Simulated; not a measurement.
## Notes on a calculation: antiCdI2-structured Ac₂O

Level of theory: DFT, PBEsol, scalar-relativistic, no spin polarisation; plane waves to 600 eV with PAW datasets, Γ-centred 10×10×6 mesh, 0.05 eV Gaussian smearing; PAW files: the program's generated set soft_2.

This is a trial structure made by placing the elements on a prototype's sites, so it needn't be the stable form.

Starting cell:

```yaml
crystal:
  lattice:
    - [3.90683, 0.00000, 0.00000]
    - [-1.95342, 3.38342, 0.00000]
    - [0.00000, 0.00000, 6.14160]
  atoms:
    - { symbol: Ac, position: [0.33333, 0.66667, 0.23836] }
    - { symbol: Ac, position: [0.66667, 0.33333, 0.76164] }
    - { symbol: O, position: [0.00000, 0.00000, 0.00000] }
```

The first steps of the search for zero pressure:

| run | level | k-mesh | kind | V (Å³/atom) | P (GPa) | gap on the mesh (eV) |
| --- | --- | --- | --- | --- | --- | --- |
| 1 | PBEsol | 6×6×4 | shape and atoms relaxed, volume fixed | 27.06 | 2.3 | metal |

At which volume does PBEsol reach zero pressure?

About 28.2 Å³/atom, about 4 % over the start.

The steps that followed:

| run | level | k-mesh | kind | V (Å³/atom) | P (GPa) | E − E(final) (meV/atom) | gap on the mesh (eV) |
| --- | --- | --- | --- | --- | --- | --- | --- |
| 2 | PBEsol | 6×6×4 | shape and atoms relaxed, volume fixed | 28.61 | -0.4 | – | metal |
| 3 | PBEsol | 6×6×4 | shape and atoms relaxed, volume fixed | 28.34 | 0.0 | – | metal |
| 4 | PBEsol | 10×10×6 | shape and atoms relaxed, volume fixed | 28.34 | -0.3 | 0.2 | metal |
| 5 | PBEsol | 10×10×6 | shape and atoms relaxed, volume fixed | 28.23 | -0.1 | 0.0 | metal |

Cell and atoms are those of this level's equilibrium.

The final structure (symmetry read at 0.01 Å). Symmetry: P-3m1, No. 164, trigonal system. The conventional cell has a = 3.898 Å, b = 3.898 Å, c = 6.435 Å, α = 90.00°, β = 90.00°, γ = 120.00°. Ac (site symmetry 3m) has 3 O at 2.68 Å as nearest neighbours. Around O (site symmetry -3m) lie 6 Ac at 2.68 Å. (Neighbours are counted to 15 % beyond the shortest distance.)

- At the final geometry the gap, band path included, is zero (metallic).
- Against the elements' standard states, run alike and uncorrected, the formation energy is -1.61 eV/atom.
- The runs in the table took roughly 4 core-minutes.

**Why it comes out so.**

A formal count (Ac³⁺, O²⁻) leaves 4 electrons a formula unit beyond the anions' closed shells. They go into the bands above the anion p states, which fits the metal found.

No spin–orbit coupling, a notable omission for heavy elements.
